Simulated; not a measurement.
LaScO3:
```yaml
crystal:
  lattice:
    - [5.79595, 0.00000, 0.00000]
    - [0.00000, 8.09642, 0.00000]
    - [0.00000, 0.00000, 5.67826]
  atoms:
    - { symbol: La, position: [0.95608, 0.25000, 0.01092] }
    - { symbol: La, position: [0.04392, 0.75000, 0.98908] }
    - { symbol: La, position: [0.54392, 0.75000, 0.51092] }
    - { symbol: La, position: [0.45608, 0.25000, 0.48908] }
    - { symbol: O, position: [0.29587, 0.94787, 0.70424] }
    - { symbol: O, position: [0.70413, 0.44787, 0.29576] }
    - { symbol: O, position: [0.20413, 0.05213, 0.20424] }
    - { symbol: O, position: [0.79587, 0.55213, 0.79576] }
    - { symbol: O, position: [0.70413, 0.05213, 0.29576] }
    - { symbol: O, position: [0.29587, 0.55213, 0.70424] }
    - { symbol: O, position: [0.79587, 0.94787, 0.79576] }
    - { symbol: O, position: [0.20413, 0.44787, 0.20424] }
    - { symbol: Sc, position: [0.50000, 0.00000, 0.00000] }
    - { symbol: Sc, position: [0.50000, 0.50000, 0.00000] }
    - { symbol: Sc, position: [0.00000, 0.00000, 0.50000] }
    - { symbol: Sc, position: [0.00000, 0.50000, 0.50000] }
    - { symbol: O, position: [0.53216, 0.25000, 0.90203] }
    - { symbol: O, position: [0.46784, 0.75000, 0.09797] }
    - { symbol: O, position: [0.96784, 0.75000, 0.40203] }
    - { symbol: O, position: [0.03216, 0.25000, 0.59797] }
```

Relaxed with r²SCAN. Special points in fractions of this cell's reciprocal vectors: Γ (0.000, 0.000, 0.000); X (0.500, 0.000, 0.000); S (0.500, 0.500, 0.000); Y (0.000, 0.500, 0.000); Z (0.000, 0.000, 0.500); U (0.500, 0.000, 0.500); R (0.500, 0.500, 0.500); T (0.000, 0.500, 0.500).

Q: List the band energies nearest the valence-band maximum at these points for the unnamed program at the r²SCAN level (PAW).

A: In eV from the valence-band maximum; about four levels below and three above (degenerate sets whole), none deeper than 8.9 eV; points with the same levels are listed once.

```tsv
k	below	above
Γ	-0.22 -0.15 -0.03 0.00	4.50 4.76 4.88
X	-0.43 -0.43 -0.09 -0.09	5.07 5.07 5.20 5.20
S	-0.25 -0.25 -0.25 -0.25	5.16 5.16 5.16 5.16
Y	-0.23 -0.23 -0.17 -0.17	4.82 4.82 5.15 5.15
Z	-0.30 -0.30 -0.12 -0.12	4.95 4.95 5.19 5.19
U	-0.29 -0.29 -0.25 -0.25	4.77 4.77 5.18 5.18
R	-0.25 -0.25 -0.25 -0.25	5.02 5.02 5.02 5.02
T	-0.28 -0.28 -0.15 -0.15	5.06 5.06 5.09 5.09
```

Space group Pnma. The r²SCAN relaxation kept the symmetry of its start. No spin polarisation was allowed. Scalar-relativistic: spin–orbit coupling is off unless named, which matters more the heavier the elements.

Potentials: the later of the program's two PAW sets.
